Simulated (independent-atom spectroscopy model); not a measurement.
## Ba₃In₂MoO₉: ion backscattering

Material: Ba₃In₂MoO₉, density 6.507 g/cm³ (from a DFT-relaxed cell). Calculated for a thin film: kinematic factor at the mean atomic weight, Rutherford cross section in the laboratory frame with L'Ecuyer screening, area = atoms × cross section. Energy loss, isotope splitting and nuclear resonances are left out, resolution is ideal, and atoms about as light as the ion give no peak.

Input settings:

```yaml
task: "rbs"
elements: ["Ba", "In", "Mo", "O"]
counts: [3, 2, 1, 9]
density: 6.507   # g/cm^3
ion: "Li"
ion_energy: 3.0   # MeV
scattering_angle: 150   # deg
```

Conditions: 3 MeV ⁷Li ions, scattering angle 150°.

```csv
energy (keV),assignment,relative intensity,kinematic factor,cross section (b/sr)
515,O,4.3,0.1716,0.0653
2282,Mo,18.7,0.7608,2.58
2388,In,51.0,0.7958,3.52
2479,Ba,100.0,0.8263,4.60
```

Task: How do the shares of the listed intensity compare with the atomic fractions?

Result: Ba: 57.5 % of the intensity, 20.0 % of the atoms; In: 29.3 % of the intensity, 13.3 % of the atoms; Mo: 10.8 % of the intensity, 6.7 % of the atoms; O: 2.5 % of the intensity, 60.0 % of the atoms. The Rutherford cross section grows roughly as Z².
